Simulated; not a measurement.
# FrGdS₂ (space group R-3m, from a cell of CsGdS2)

Level of theory: DFT, PBEsol, scalar-relativistic, collinear spin; plane waves to 600 eV with PAW datasets, Γ-centred 6×6×6 mesh, 0.05 eV Gaussian smearing. The datasets are the program's generated set soft_2.

```xyz
4
Lattice="2.0480 1.1824 8.0712 -2.0480 1.1824 8.0712 0.0000 -2.3648 8.0712" Properties=species:S:1:pos:R:3 pbc="T T T"
Fr    0.0000    0.0000    0.0000
Gd    0.0000    0.0000   12.1068
S     0.0000    0.0000    5.4886
S     0.0000    0.0000   18.7250
```

This is a trial structure made by placing the elements on a prototype's sites, so it needn't be the stable form.

Magnetic state: ferromagnetic, site spin moments Gd 6.89 μB.

The run above is the reference. The same cell was run again with other input settings; several of them aren't fit for production, so the rows show the settings' effect and aren't properties of the material.

```tsv
keys changed	outcome	ΔE (meV/atom)	P (GPa)	gap on the mesh (eV)	cell moment (μB)	largest force component (eV/Å)	SCF iterations	rough core-seconds	new warnings
none (reference)	converged	0.0	0.0	1.71	7.00	0.001	–	–	–
scf.mixing.algorithm: "msr1"; scf.mixing.beta: 0.2; scf.mixing.ndim: 4; basis.ecutwfc: 600 → "29.4 Ry"; accuracy: "medium"	converged	0.8	0.0	1.71	7.00	0.001	10	8	cutoff below recommended
hamiltonian.hubbard: {"sites": [{"species": "Gd", "l": "f", "u_eff": 1.0}], "double_counting": "fll"}	converged	–	0.0	1.71	7.00	0.016	10	15	–
hamiltonian.hubbard: {"sites": [{"species": "Gd", "l": "f", "u_eff": 8.0}], "double_counting": "fll"}	converged	–	0.3	1.70	7.00	0.104	9	17	–
scf.algorithm: "density_mixing"; scf.initial_density.chi_scale: 0.1	converged	0.0	0.0	1.71	7.00	0.001	10	11	–
scf.n_extra_bands: 16	converged	0.0	0.0	1.71	7.00	0.001	9	12	–
```

ΔE is the energy with the smearing extrapolated to zero. It is left out where the change alters the Hamiltonian or the spin treatment. The varied runs start from atomic densities (corrected by the program's trained start where that serves), with the default search for lower states unless a row changes it, while the reference went on from a saved state, so a magnet may end in another state whatever the setting.

(1) What happens with these changes: hamiltonian.hubbard: {"sites": [{"species": "Gd", "l": "f", "u_eff": 2.0}], "double_counting": "fll"}; scf.mixing.algorithm: "broyden"; scf.mixing.beta: 0.9; scf.mixing.preconditioner: "local_kerker"?

(2) What happens with these changes: basis.xc_grid: 4; hamiltonian.hubbard: {"sites": [{"species": "Gd", "l": "f", "u_eff": 3.0}], "double_counting": "fll"}?

Answers:

(1) outcome converged, P (GPa) 0.1, gap on the mesh (eV) 1.71, cell moment (μB) 7.00, largest force component (eV/Å) 0.031, SCF iterations 11, rough core-seconds 15.

(2) outcome converged, P (GPa) 0.1, gap on the mesh (eV) 1.71, cell moment (μB) 7.00, largest force component (eV/Å) 0.046, SCF iterations 9, rough core-seconds 16.

1 further run (cut off, refused for memory, with changed atoms or starts, or in doubt) is left out.

Of the reference: Semilocal functionals without a U place occupied f levels too high and empty ones too low, so gaps that touch them come out too small. Spin–orbit coupling, which matters for such heavy elements, is left out. The run wasn't fully tested for a lower electronic state. Site moments are of spin, integrated over atomic spheres. No antiparallel order was tried.

Hardware for the timed runs behind this: 4 threads of AMD EPYC 9R45 (Zen 5). The hosts were shared with other jobs. The program was a development build.
